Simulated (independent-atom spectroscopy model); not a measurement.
X-ray reflectivity of Zr / SrTiO₃

Simulated: specular X-ray reflectivity by Parratt recursion with Névot-Croce roughness and Henke factors; no beam divergence or background; θ is the grazing angle of incidence, not 2θ. Photon energy 10000 eV; layers from the top.

| layer | density (g/cm³) | thickness (nm) | roughness of its top (nm) |
| --- | --- | --- | --- |
| Zr | 5.77 | 1.61 | 0.34 |
| SrTiO₃ | 5.12 | substrate | 0.54 |

```tsv
θ (°)	log₁₀ R
0.1	-0.01
0.15	-0.02
0.2	-0.04
0.25	-0.16
0.3	-1.05
0.35	-1.48
0.4	-1.79
0.45	-2.05
0.5	-2.26
0.55	-2.45
0.6	-2.62
0.65	-2.77
0.7	-2.92
0.75	-3.05
0.8	-3.17
0.85	-3.29
0.9	-3.41
0.95	-3.51
1	-3.62
1.05	-3.72
1.1	-3.82
1.15	-3.92
1.2	-4.02
1.25	-4.11
1.3	-4.20
1.35	-4.29
1.4	-4.38
1.45	-4.47
1.5	-4.56
1.55	-4.64
1.6	-4.73
1.65	-4.81
1.7	-4.90
1.75	-4.98
1.8	-5.06
1.85	-5.14
1.9	-5.22
1.95	-5.29
2	-5.37
2.05	-5.45
2.1	-5.52
2.15	-5.60
2.2	-5.67
2.25	-5.74
2.3	-5.82
2.35	-5.89
2.4	-5.96
2.45	-6.04
2.5	-6.11
2.55	-6.18
2.6	-6.25
2.65	-6.33
2.7	-6.40
2.75	-6.47
2.8	-6.55
2.85	-6.62
2.9	-6.70
2.95	-6.77
3	-6.85
3.05	-6.92
```

The reflectivity stays below one half from 0.3° on. Away from its ends the grid shows no minima deeper than 0.02 in log₁₀ R, and log₁₀ R is -6.9 at 3.05°.
